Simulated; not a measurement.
## Computed properties of RuSe$_{2}$

RuSe2:
```
CELL_PARAMETERS angstrom
      5.97084     0.00000     0.00000
      0.00000     5.97084     0.00000
      0.00000     0.00000     5.97084
ATOMIC_POSITIONS crystal
  Ru 0.00000 0.50000 0.50000
  Ru 0.50000 0.50000 0.00000
  Ru 0.50000 0.00000 0.50000
  Ru 0.00000 0.00000 0.00000
  Se 0.38029 0.11971 0.88029
  Se 0.61971 0.88029 0.11971
  Se 0.11971 0.88029 0.38029
  Se 0.88029 0.11971 0.61971
  Se 0.88029 0.38029 0.11971
  Se 0.11971 0.61971 0.88029
  Se 0.61971 0.61971 0.61971
  Se 0.38029 0.38029 0.38029
```

Space group Pa-3 (No. 205); conventional cell a = b = c = 5.971 Å, α = β = γ = 90.00°.

Method: r²SCAN (plane waves, PAW). Geometry: relaxed at this level of theory. Other levels are named where they apply.

Cell and energy:

```
Property                                                       Value
-----------------------------------------------------  -------------
Volume per atom                                             17.74 Å³
Density                                                   8.08 g/cm³
Formation energy from the elements (no fitted shifts)  -0.53 eV/atom
```

Electronic structure:

```
Item                                                                       Result
----------------------------------------  ---------------------------------------
Band gap                                                       0.50 eV (indirect)
Valence-band maximum                      on the Γ–X line, 83 % of the way from Γ
Conduction-band minimum                                                      at Γ
Smallest direct gap on the standard path                                  0.81 eV
```

The workflow started from a Materials Project entry (that database holds measured and hypothetical structures alike); the Crystallography Open Database files this formula in space group No. 205, but the cells were not matched. Its standing as an ambient phase is unchecked. Symmetry was held in the r²SCAN relaxation; its stability against distortions is not shown here. No spin polarisation was allowed. The references are the lowest solids computed at this level, not always the standard phases. Spin–orbit coupling is left out wherever it is not named.

Potentials: the later of the program's two PAW sets.
